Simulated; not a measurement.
Computed scan of one atom of the cell: YPd2Si2 (space group I4/mmm)

YPd2Si2 (space group I4/mmm)

```xyz
5
Lattice="-2.0480 2.0480 4.9553 2.0480 -2.0480 4.9553 2.0480 2.0480 -4.9553" Properties=species:S:1:pos:R:3 pbc="T T T"
Y      0.0000     0.0000     0.0000
Si     0.0000     0.0000     6.1136
Si     0.0000     0.0000     3.7970
Pd     0.0000     2.0480     2.4776
Pd     2.0480     0.0000     2.4776
```

In each cell atom 3 (Si, nearest neighbour Si at 2.317 Å; its periodic images, 4.1 Å or more away, move with it) moves by s·(0.707, 0.707, 0.000) (along Cartesian [110]), the rest being held.

Computed with PBEsol (plane waves to 420 eV, PAW, scalar-relativistic). k mesh 13×13×13 (Γ-centred), Fermi-Dirac smearing 0.05 eV. The energy includes the smearing's −TS. Compression counts positive. With partly filled bands, energies and forces of such displacements shift with the k mesh and the smearing. F∥ is the force on the atom along that direction. F⊥ is the part of the force across the line. YPd2Si2 is run without spin polarisation. YPd2Si2 was relaxed with its symmetry unable to fall. The zero of ΔE is the undisplaced structure.

```
s (Å)   ΔE (eV/cell)  |F⊥| (eV/Å)  F∥ (eV/Å)  P (GPa)
------  ------------  -----------  ---------  -------
-0.230         0.219        0.380      1.919      1.2
-0.184         0.140        0.244      1.529      0.8
-0.138         0.079        0.135      1.143      0.5
-0.092         0.035        0.057      0.760      0.2
-0.046         0.009        0.010      0.379      0.1
0.000          0.000        0.006      0.000      0.0
0.046          0.009        0.010     -0.379      0.1
0.092          0.035        0.057     -0.760      0.2
0.138          0.079        0.135     -1.143      0.5
0.184          0.140        0.244     -1.529      0.8
0.230          0.219        0.380     -1.919      1.2
```

Read from the data:

| Quantity | Value |
|---|---|
| Energy at s = 0.230 Å | 219 meV/cell |
| Force along the line at s = -0.230 Å | 1.92 eV/Å |
| Symmetry of the curve | even: the same for both signs |
| Shape of the curve | a single well with its minimum at or next to zero displacement |
| Force constant k = d²E/ds² at s = 0 (finite differences) | 8.24 eV/Å² |
| Harmonic estimate at the end of the scan | ½ks² = 218 meV/cell against the computed 219 meV/cell, so the well is close to harmonic there |

The 11 points together took about 25 core-minutes (a rough figure).

(For displaced atoms, the force is minus the slope of the energy, and its curvature is a force constant, which sets phonon frequencies.)
